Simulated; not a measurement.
Te2Ru:
Space group Pnnm (No. 58); a = 5.3473 Å, b = 6.4670 Å, c = 4.0677 Å, α = 90.00°, β = 90.00°, γ = 90.00°

| atom | site | symmetry | x | y | z |
|---|---|---|---|---|---|
| Ru | 2a | ..2/m | 0.0000 | 0.0000 | 0.0000 |
| Te | 4g | ..m | 0.2216 | 0.3665 | 0.0000 |

Relaxed at zero pressure with the unnamed program at the PBE level (PAW).

**Question.** The volume is raised by 3 % and shape and atoms relax at that volume. What pressure results, and how do the axes share the change?

**Answer.** -2.9 GPa; a 1.1 %, b 0.9 %, c 1.0 %; the energy rises by 7 meV/atom.

**Question.** Give the new structure.

**Answer.** 
Space group Pnnm (No. 58); a = 5.408 Å, b = 6.523 Å, c = 4.107 Å, α = β = γ = 90.00°

| atom | site | symmetry | x | y | z |
|---|---|---|---|---|---|
| Ru | 2a | ..2/m | 0.0000 | 0.0000 | 0.0000 |
| Te | 4g | ..m | 0.2224 | 0.3666 | 0.0000 |

The phase is kept; no other phase was compared at this pressure.

The workflow started from an entry of the Crystallography Open Database (COD), which files this formula under 2 space groups. Whether it is the stable phase at ambient conditions was not checked. Symmetry was held in the PBE relaxation; whether a distortion lowers the energy is not shown. The run is not spin-polarised. Scalar-relativistic: spin–orbit coupling is off unless named, which matters more the heavier the elements.

Potentials: the later of the program's two PAW sets.
